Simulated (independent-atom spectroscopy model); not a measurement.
Model calculation of the refractive index n = 1 − δ + i β from Henke atomic scattering factors, independent atoms; the tables cover 30 eV to 30 keV.

The intended calculation: NaSrCeSbO₆, density 5.213 g/cm³, photon energy 676.8 eV.

Q: This was typed. What does the program do?

```yaml
formula: NaSrCeSbO6
density: 5.213   # g/cm3
photon_energy: 12   # eV
```

A: It refuses the input: photon energy outside the tables. The typed 12 eV is below 30 eV. The sound input gives δ = 1.311e-03 and β = 6.905e-04.
